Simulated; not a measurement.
## Convergence notes, G0W0 on RbLiBr2 (ordering on rocksalt)

RbLiBr2, ordered on the rocksalt lattice (P4/mmm) with 4 atoms a cell, relaxed with r2SCAN; one-shot G0W0 without spin-orbit coupling. Spin-unpolarised throughout. Whether this structure exists isn't addressed.

```yaml
crystal:
  lattice:
    - [4.58042, 0.00000, 0.00000]
    - [0.00000, 4.58042, 0.00000]
    - [0.00000, 0.00000, 6.46373]
  atoms:
    - { symbol: Li, position: [0.00000, 0.00000, 0.00000] }
    - { symbol: Br, position: [0.00000, 0.00000, 0.50000] }
    - { symbol: Rb, position: [0.50000, 0.50000, 0.50000] }
    - { symbol: Br, position: [0.50000, 0.50000, 0.00000] }
```

Gaps are read over the mesh points alone. G0W0 values are finite-basis, finite-mesh values.
```csv
start,potentials,frequency model,mesh,empty bands,screening cutoff (eV),Kohn-Sham gap (eV),G0W0 gap (eV),rough cost
PBE,PAW,contour deformation,4×4×2,220,80,3.66,5.77,2.7 core-minutes
PBE,PAW,contour deformation,4×4×2,510,140,3.66,6.00,13 core-minutes
HSE06,PAW,contour deformation,4×4×2,510,140,4.80,6.56,30 core-minutes
LDA,PAW,contour deformation,4×4×2,510,140,3.41,5.83,13 core-minutes
r2SCAN,PAW,contour deformation,4×4×2,510,140,4.36,6.37,16 core-minutes
PBE,PAW,Godby-Needs pole,4×4×2,510,140,3.66,5.96,28 core-minutes
PBE,PAW,contour deformation,4×4×4,220,80,3.66,5.78,6 core-minutes
```

Over the mesh points the PBE gap of 3.66 eV becomes a quasiparticle gap of 6.00 eV (direct at Γ), a change of +2.34 eV. Renormalisation factors Z lie between 0.78 and 0.85.

Raising bands and cutoff together moves the gap by +0.23 eV (80 to 140 eV); the last step is still large, so the basis limit isn't reached. Starting from HSE06 (4.80 eV against PBE's 3.66 eV) gives 6.56 eV, +0.56 eV from G0W0@PBE at the same screening cutoff. Starting from LDA (3.41 eV against PBE's 3.66 eV) gives 5.83 eV, -0.17 eV from G0W0@PBE at the same screening cutoff. Starting from r2SCAN (4.36 eV against PBE's 3.66 eV) gives 6.37 eV, +0.37 eV from G0W0@PBE at the same screening cutoff. The Godby-Needs plasmon pole differs from contour deformation by -0.04 eV. A 4×4×4 mesh in place of 4×4×2 changes the opening over PBE by +0.01 eV (the gap on the mesh by +0.01 eV). r2SCAN runs take a wave cutoff of 500 eV.

Hardware used for the timed runs behind this: 2 threads of Intel Xeon at 2.5 GHz (Skylake/Cascade Lake). The hosts were shared with other jobs. The program was a development build.
